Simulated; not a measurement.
**antiAuCu3-structured Pa3Fe**

The computed numbers are results of PBEsol, scalar-relativistic (collinear spin) in a plane-wave PAW code at 420 eV, Γ-centred 8×8×8 mesh, 0.05 eV Gaussian smearing. The datasets are the program's generated set soft_2.

```
Pa Fe
1.0
     4.36599    0.00000    0.00000
     0.00000    4.36599    0.00000
     0.00000    0.00000    4.36599
Pa Fe
3 1
Direct
  0.00000 0.50000 0.50000
  0.50000 0.50000 0.00000
  0.50000 0.00000 0.50000
  0.00000 0.00000 0.00000
```

The start was a prototype's sites filled with these elements, not a measured cell.

Magnetic state: ferromagnetic, site spin moments Pa 0.09; Fe 2.22 μB.

Path: Γ–X–M–Γ–R–X | R–M, with Γ = (0.000, 0.000, 0.000), X = (0.000, 0.500, 0.000), M = (0.500, 0.500, 0.000), R = (0.500, 0.500, 0.500) in reciprocal vectors of the calculation's cell.

Question: Is it a metal or an insulator, and if it has a gap, where are the band edges on this path?

Answer: A metal: bands cross the Fermi level.

Levels between -4 and 4 eV from the Fermi level at the path's named points:
```tsv
point	spin	below E_F (eV)	above E_F (eV)
Γ	up	-3.87 -3.87 -3.52 -3.52 -3.52 -0.91 -0.91 -0.91 -0.48	0.07 0.07 0.40 0.40 0.40 0.88 0.88 0.88 1.03 1.03 1.03 1.95 1.95 1.95 2.17 2.17 2.17 2.46 2.46 2.73 2.73 2.73
Γ	down	-3.29 -3.29 -2.94 -2.94 -2.94 -0.44	0.36 0.36 0.36 0.47 0.47 0.47 0.93 0.93 0.93 1.09 1.09 1.09 1.62 1.62 1.98 1.98 1.98 2.21 2.21 2.21 2.49 2.49 2.76 2.76 2.76
X	up	-3.53 -3.16 -2.96 -2.45 -2.21 -2.19 -2.09 -2.09 -2.05 -0.71 -0.71	0.08 0.34 0.47 0.47 0.55 0.64 0.64 0.92 1.20 1.29 1.29 1.44 1.72 1.72 2.00 2.20 2.20 2.34 2.38 2.38 2.45 3.66
X	down	-3.45 -2.74 -2.10 -2.10 -1.96 -1.17 -0.86 -0.61 -0.61 -0.57 -0.57	0.25 0.62 0.71 0.71 0.79 0.79 1.10 1.36 1.36 1.39 1.48 1.75 1.75 1.82 2.17 2.35 2.35 2.39 2.42 2.42 2.48 3.94
M	up	-3.13 -2.66 -2.33 -2.08 -2.08 -2.03 -1.98 -1.47 -1.47 -0.76 -0.52 -0.52	0.07 0.07 0.21 0.50 0.65 0.93 1.00 1.00 1.03 1.45 1.45 1.90 2.16 2.23 2.23 2.40 2.55 2.62 2.62 2.76 2.83 3.64
M	down	-2.69 -2.24 -1.68 -1.38 -1.38 -0.98 -0.57 -0.57 -0.41 -0.41 -0.28 -0.15	0.28 0.28 0.58 0.97 0.97 1.04 1.04 1.07 1.07 1.69 1.69 1.97 2.29 2.29 2.33 2.45 2.62 2.67 2.67 2.79 2.91 3.70
R	up	-3.33 -3.33 -3.33 -2.10 -2.10 -1.14 -1.14 -1.14 -0.73 -0.40 -0.40 -0.40	0.47 0.47 0.47 0.72 0.72 1.37 1.37 1.37 1.93 1.93 1.93 2.10 2.10 2.10 2.65 2.65 2.82 2.82 2.82 3.23
R	down	-2.75 -2.75 -2.75 -0.70 -0.34 -0.34 -0.34 -0.25 -0.25	0.09 0.09 0.09 0.54 0.54 0.54 0.79 0.79 1.45 1.45 1.45 1.96 1.96 1.96 2.11 2.11 2.11 2.66 2.66 2.87 2.87 2.87 3.29
```

No spin–orbit coupling, a notable omission for heavy elements. The run wasn't fully tested for a lower electronic state. Site moments are of spin, integrated over atomic spheres. Only parallel moments were tried, so the real magnetic order may be another.

Timing: the PBEsol single point behind this (4 atoms in its input) took 32 s of wall time on 4 threads (processor not recorded). The program was a development build.
